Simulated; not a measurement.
**Collinear states of CoNiGe**

All numbers below come from an electronic-structure code, DFT r2SCAN, scalar-relativistic, plane waves, PAW.

```xyz
6
Lattice="4.0103 0.0000 0.0000 -2.0051 3.4730 0.0000 0.0000 0.0000 5.0325" Properties=species:S:1:pos:R:3 pbc="T T T"
Co    2.0051    1.1577    1.2581
Co    0.0000    2.3153    3.7744
Ni    0.0000    0.0000    0.0000
Ni    0.0000    0.0000    2.5163
Ge    2.0051    1.1577    3.7744
Ge    0.0000    2.3153    1.2581
```

- plane-wave cutoff: 500 eV
- Γ-centred k-mesh: 12×12×8
- occupation rule: Gaussian smearing, 0.1 eV
- list of starting moments (μB, in atom order): 4.5 4.5 3.5 3.5 0 0
- check for lower electronic states after the SCF: off

All runs keep this geometry, which isn't relaxed for the lowest state (largest force there 0.000 eV/Å, pressure -2.6 GPa) and needn't be a stable compound; relaxing each order would shift the differences by some 7 meV/atom, going by the pressures and a bulk modulus of about 150 GPa. r2SCAN tends to overstate moments in metals, so a weak moment here may be absent in the real material. Site moments are spin moments in atom-centred spheres that scale with the neighbour distance. The states are those that the runs reached from these starts; a lower one can exist. No antiferromagnetic start is among these.

Q: Starts tried: no spin; large parallel starting moments. Which state comes out lowest, and what are the moments?

A: The lowest state is ferromagnetic, reached from the start “large parallel starting moments”, with site moments (μB) Co +0.99 (×2), Ni +0.41 (×2).

```tsv
start	ends	energy above lowest (meV/atom)	site moments (μB)	gap on mesh (eV)	P (GPa)
no spin	non-magnetic	13.0	none over 0.05	metal	-5.9
large parallel starting moments	ferromagnetic	0.00	Co +0.99 (×2), Ni +0.41 (×2)	metal	-2.6
```

Cost: 2 runs of about 6.5 core-minutes in all, on Arm Neoverse V1 (shared hosts).